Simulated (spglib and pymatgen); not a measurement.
**P$_{3}$N$_{5}$: a form to analyse**

Given:

```yaml
crystal:
  lattice:
    - [4.05607, -2.92518, 0.00000]
    - [4.05607, 2.92518, 0.00000]
    - [-3.98226, 0.00000, 8.25309]
  atoms:
    - { symbol: P, position: [0.48258, 0.51742, 0.75000] }
    - { symbol: P, position: [0.51742, 0.48258, 0.25000] }
    - { symbol: P, position: [0.93011, 0.33787, 0.05519] }
    - { symbol: P, position: [0.06989, 0.66213, 0.94481] }
    - { symbol: P, position: [0.66213, 0.06989, 0.44481] }
    - { symbol: P, position: [0.33787, 0.93011, 0.55519] }
    - { symbol: N, position: [0.21072, 0.49980, 0.09984] }
    - { symbol: N, position: [0.78928, 0.50020, 0.90016] }
    - { symbol: N, position: [0.50020, 0.78928, 0.40016] }
    - { symbol: N, position: [0.49980, 0.21072, 0.59984] }
    - { symbol: N, position: [0.49169, 0.77027, 0.69124] }
    - { symbol: N, position: [0.50831, 0.22973, 0.30876] }
    - { symbol: N, position: [0.22973, 0.50831, 0.80876] }
    - { symbol: N, position: [0.77027, 0.49169, 0.19124] }
    - { symbol: N, position: [0.00000, 0.00000, 0.00000] }
    - { symbol: N, position: [0.00000, 0.00000, 0.50000] }
```

### Question
What is the symmetry of this crystal? Give space group, standard cell and sites.

### Answer
Monoclinic, point group 2/m, Pearson symbol mS32; the primitive cell holds 16 atoms. Sites, in one of the equivalent choices of origin:

Space group C2/c (No. 15); a = 8.1121 Å, b = 5.8504 Å, c = 9.1636 Å, α = γ = 90.00°, β = 115.76°

```json
[
 {"atom": "P", "site": "4e", "symmetry": "2", "x": "0.0000", "y": "0.5174", "z": "0.2500"},
 {"atom": "P", "site": "8f", "symmetry": "1", "x": "0.1340", "y": "0.2039", "z": "0.5552"},
 {"atom": "N", "site": "8f", "symmetry": "1", "x": "0.1447", "y": "0.3555", "z": "0.4002"},
 {"atom": "N", "site": "8f", "symmetry": "1", "x": "0.3690", "y": "0.1393", "z": "0.3088"},
 {"atom": "N", "site": "4a", "symmetry": "-1", "x": "0.0000", "y": "0.0000", "z": "0.0000"}
]
```

The structure is the DFT-relaxed one (GGA, GGA+U or r2SCAN) of Materials Project entry mp-567907. Analysis: spglib and pymatgen, 0.01 Å.
